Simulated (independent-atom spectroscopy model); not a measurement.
**X-ray reflectivity of AlAs / GaN / ZnO / Ta / SiO₂**

Calculated: specular X-ray reflectivity by Parratt recursion with Névot-Croce roughness and Henke factors; no beam divergence or background; θ is the grazing angle of incidence, not 2θ. Photon energy 8047.8 eV; layers from the top.

```
layer  density (g/cm³)  thickness (nm)  roughness of its top (nm)
 AlAs             3.21            16.3                       0.46
  GaN             5.67            9.28                        0.8
  ZnO             5.07              41                       0.35
   Ta            15.68            3.51                       0.49
 SiO₂              2.2       substrate                       0.62
```

```
θ (°)  log₁₀ R
 0.06    -0.01
 0.07    -0.01
 0.08    -0.01
 0.09    -0.01
  0.1    -0.01
 0.11    -0.01
 0.12    -0.01
 0.13    -0.02
 0.14    -0.02
 0.15    -0.02
 0.16    -0.02
 0.17    -0.02
 0.18    -0.03
 0.19    -0.03
  0.2    -0.03
 0.21    -0.04
 0.22    -0.04
 0.23    -0.05
 0.24    -0.06
 0.25    -0.07
 0.26    -0.09
 0.27    -0.12
 0.28    -0.18
 0.29    -0.26
  0.3    -0.36
 0.31    -0.39
 0.32    -1.38
 0.33    -0.35
 0.34    -0.38
 0.35    -1.80
 0.36    -0.53
 0.37    -0.34
 0.38    -0.48
 0.39    -1.16
  0.4    -0.97
 0.41    -0.57
 0.42    -0.56
 0.43    -0.75
 0.44    -0.96
 0.45    -0.91
```

The reflectivity stays below one half from 0.3° on. Away from its ends the grid shows 4 minima deeper than 0.02 in log₁₀ R, and log₁₀ R is -0.9 at 0.45°.
